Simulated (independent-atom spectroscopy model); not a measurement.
FeAg₂SnS₄: microprobe k-ratios

Material: FeAg₂SnS₄, density 4.769 g/cm³ (from a cell in the Crystallography Open Database). k-ratios are calculated against notional pure-element standards by Monte Carlo with 8000 tracks; absorption is included, secondary fluorescence is not, and H to Be give no line.

Input settings:

```yaml
task: "epma"
elements: ["Fe", "Ag", "Sn", "S"]
counts: [1, 2, 1, 4]
density: 4.769   # g/cm^3
beam_energy: 25.0   # keV
take_off_angle: 52.5   # deg
```

Beam 25 keV at normal incidence, take-off angle 52.5°.

```tsv
line	mass share (%)	k-ratio	k / mass fraction	escaping fraction	mean depth (nm)
Fe Kα	10.8	0.101	0.94	0.87	740
Ag Lα	41.6	0.357	0.86	0.71	830
Sn Lα	22.9	0.175	0.76	0.68	810
S Kα	24.7	0.214	0.87	0.67	850
```

Run: 1.1 s of CPU time on 1 thread of Intel(R) Xeon(R) Processor @ 2.60GHz (shared host), peak memory 0.87 GiB. The time includes the standards where they had not yet been cached.
